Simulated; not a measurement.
AlCo (rock salt, Fm-3m), the unnamed program at the r²SCAN level (PAW), all energies at zero smearing, with the estimated change up to a 700 eV cutoff added, with one set of potentials and settings (totals compare only within such a set). Cell of 2 atoms (1 Co, 1 Al): -5671.033 eV.

```
element                             reference phase  E (eV/atom)
-------  ------------------------------------------  -----------
Co       Fm-3m, 1 atoms in the cell, spin-polarised   -5131.5563
Al                       Fm-3m, 1 atoms in the cell    -540.4106
```

Formation energy per atom, worked out: (-5671.033 − 1×(-5131.5563) − 1×(-540.4106))/2 = 0.467 eV/atom (45 kJ per mol of atoms), at 0 K, without zero-point energy or fitted corrections.

The start of the workflow was typed in or built on a structure type; neither database checked (COD, Materials Project) lists it. Its standing as an ambient phase is unchecked. Symmetry was held in the r²SCAN relaxation. At this level the phase is mechanically unstable. The workflow began spin-polarised and lost its moments. The cell computed holds one magnetic atom, so no antiferromagnetic order was within reach. Its formation energy is positive at this level, so the cell may be metastable or incomplete. The references are the lowest solids computed at this level, not always the standard phases.

Potentials: the earlier of the program's two PAW sets.
